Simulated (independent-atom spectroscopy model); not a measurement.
## Ho₈Ga₃Co: electron backscattering and penetration

Material: Ho₈Ga₃Co, density 8.941 g/cm³ (from a DFT-relaxed cell). Monte Carlo simulation with 6000 electron tracks, free-atom Dirac elastic cross sections and the Joy-Luo stopping power; no straggling, secondaries or channelling.

Input settings:

```yaml
task: "sem"
elements: ["Ho", "Ga", "Co"]
counts: [8, 3, 1]
density: 8.941   # g/cm^3
beam_energy: [2, 5, 50]   # keV
tilt: 70   # deg
```

Beam tilt 70° from the normal.

| beam (keV) | backscatter coefficient | mean exit energy / beam energy | depth holding 99 % of tracks (nm) | median deposition depth (nm) | radius holding 90 % of exits (nm) |
| --- | --- | --- | --- | --- | --- |
| 2 | 0.62 | 0.77 | 32 | 6.1 | 20 |
| 5 | 0.64 | 0.81 | 110 | 26 | 67 |
| 50 | 0.68 | 0.86 | 4200 | 1100 | 2200 |

Run: 0.95 s of CPU time on 1 thread of Intel(R) Xeon(R) Processor @ 2.60GHz (shared host), peak memory 0.87 GiB.
